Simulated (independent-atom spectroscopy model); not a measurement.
# X-ray reflectivity of InSb / TiN / ZnSe / Si

Model calculation of the specular X-ray reflectivity by Parratt recursion with Névot-Croce roughness and Henke factors; no beam divergence or background; θ is the grazing angle of incidence, not 2θ. Photon energy 17479.3 eV; layers from the top.

```tsv
layer	density (g/cm³)	thickness (nm)	roughness of its top (nm)
InSb	5.57	30.7	0.65
TiN	4.56	28.4	0.66
ZnSe	4.94	35.4	0.88
Si	2.33	substrate	0.93
```

(θ (°), log₁₀ R): (0.060, -0.01), (0.070, -0.01), (0.080, -0.02), (0.090, -0.02), (0.100, -0.02), (0.110, -0.03), (0.120, -0.04), (0.130, -0.05), (0.140, -0.12), (0.150, -0.42), (0.160, -0.77), (0.170, -0.93), (0.180, -1.20), (0.190, -1.65), (0.200, -1.40), (0.210, -1.66), (0.220, -1.82), (0.230, -1.66), (0.240, -2.37), (0.250, -1.95), (0.260, -2.28), (0.270, -2.15), (0.280, -2.27), (0.290, -2.39), (0.300, -2.50), (0.310, -2.72), (0.320, -2.48), (0.330, -2.84), (0.340, -2.59), (0.350, -3.00), (0.360, -2.84), (0.370, -3.25), (0.380, -2.85), (0.390, -3.26), (0.400, -2.98), (0.410, -3.37), (0.420, -3.21), (0.430, -3.61), (0.440, -3.24), (0.450, -3.54), (0.460, -3.38), (0.470, -3.64), (0.480, -3.58), (0.490, -3.84), (0.500, -3.67), (0.510, -3.76), (0.520, -3.79), (0.530, -3.86), (0.540, -3.99), (0.550, -4.01)

The reflectivity stays below one half from 0.15° on. Away from its ends the grid shows 14 minima deeper than 0.02 in log₁₀ R, and log₁₀ R is -4.0 at 0.55°. Above the critical angle this step would barely resolve the fastest fringes.
